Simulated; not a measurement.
# Cs₃CdBrF₄: Field gradients at the nuclei

The cell is a Materials Project structure (computed, not necessarily an observed phase), relaxed with PBE at fixed cell and then changed (all 8 Br of one site replaced by F, ions relaxed).

```
Cs Cd F Br
1.0
    -4.82907    4.82907    7.98558
     4.82907   -4.82907    7.98558
     4.82907    4.82907   -7.98558
Cs Cd F Br
6 2 8 2
Direct
  0.14544 0.64544 0.79087
  0.85456 0.35456 0.20913
  0.64544 0.85456 0.50000
  0.35456 0.14544 0.50000
  0.75000 0.75000 0.00000
  0.25000 0.25000 0.00000
  0.25000 0.75000 0.50000
  0.75000 0.25000 0.50000
  0.76539 0.26539 0.72307
  0.54232 0.04232 0.27693
  0.26539 0.54232 0.50000
  0.04232 0.76539 0.50000
  0.23461 0.73461 0.27693
  0.45768 0.95768 0.72307
  0.73461 0.45768 0.50000
  0.95768 0.23461 0.50000
  0.00000 0.00000 0.00000
  0.50000 0.50000 0.00000
```

Atoms are numbered from 1 in the order listed; like atoms form one site, named after its first atom.

The numbers come from a DFT calculation (PBE, plane waves and PAW, scalar-relativistic, 420 eV cutoff, Γ-centred 3×3×3 k-points, Fermi–Dirac smearing 0.02 eV).

C_Q = eQV_zz/h, which is 24.18 MHz for Q = 1 b and V_zz = 10²¹ V/m²; η = (V_xx − V_yy)/V_zz.

¹³³Cs: I = 7/2, Q = -3.430 mb; 79Br: I = 3/2, Q = 308.7 mb. Q values from Pyykkö, Mol. Phys. 116, 1328 (2018).

```
site   atoms (order as listed)                                         first shell  V_zz (10²¹ V/m²)     η  C_Q (MHz)
 Cs1                1, 2, 3, 4  2 Br at 3.70 Å; also 4 F at 3.51 Å, 1 Cs at 3.97 Å             -4.99  0.67      0.414
 Cs5                      5, 6                          2 Br at 3.99 Å, angle 180°             -3.93  0.00      0.326
  Cd                      7, 8                                       4 F at 2.16 Å            -10.30  0.00          –
   F  9, 10, 11, 12, 13, 14, …                                      1 Cd at 2.16 Å              7.63  0.08          –
  Br                    17, 18                                 6 Cs at 3.70–3.99 Å              1.59  0.00       11.9
```

An axis of threefold or higher order runs through Cs5, Cd and Br, so V_zz lies along it and η is zero. At Cs1 V_zz runs parallel to the line that joins its two neighbours (within 1°). At F V_zz points along its bond to Cd (within 6°).

Cd, F have no stable isotope with a ground-state quadrupole moment in the table, so no C_Q is given.

Without spin–orbit coupling (the program notes it for Cd and Cs) the gradients can shift by some per cent, and by up to a factor of two, as the program warns.

Run time: a run of the calculation behind this (18 atoms in its input) took 2.1 min on 2 threads of Arm Neoverse V1, with a peak memory of 1.5 GiB. Launch command: `dft run input.yaml --threads 2 --pin off --max-ram 5120MiB --backend cpu --events-out ev --progress --plain --runs-dir out`. The host was shared, so the time is rough. The program was a development build.
